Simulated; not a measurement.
A starting guess for VSi:

```yaml
crystal:
  lattice:
    - [0.00000, 2.61460, 2.61460]
    - [2.61460, 0.00000, 2.61460]
    - [2.61460, 2.61460, 0.00000]
  atoms:
    - { symbol: Si, position: [0.00000, 0.00000, 0.00000] }
    - { symbol: V, position: [0.50000, 0.50000, 0.50000], spin: 2.0 }
```

Q: What pressure does PBE (plane waves, PAW) find here?

A: -18.2 GPa.

Q: Cell and atoms are relaxed under the start's symmetry. What changes?

A: The volume shrinks by 18.4 % and the energy changes by -226 meV/atom; space group Fm-3m. Structure at the end of this first relaxation, on a coarse k-mesh:
```yaml
crystal:
  lattice:
    - [0.00000, 2.44313, 2.44313]
    - [2.44313, 0.00000, 2.44313]
    - [2.44313, 2.44313, 0.00000]
  atoms:
    - { symbol: Si, position: [0.00000, 0.00000, 0.00000] }
    - { symbol: V, position: [0.50000, 0.50000, 0.50000] }
```

A made-up cell: these elements were put on the sites of a structure type; neither database checked (COD, Materials Project) lists it. Whether it is the stable phase at ambient conditions was not checked. Symmetry was held in the PBE relaxation; its stability against distortions is not shown here. The workflow began spin-polarised and lost its moments.

Potentials: the later of the program's two PAW sets.
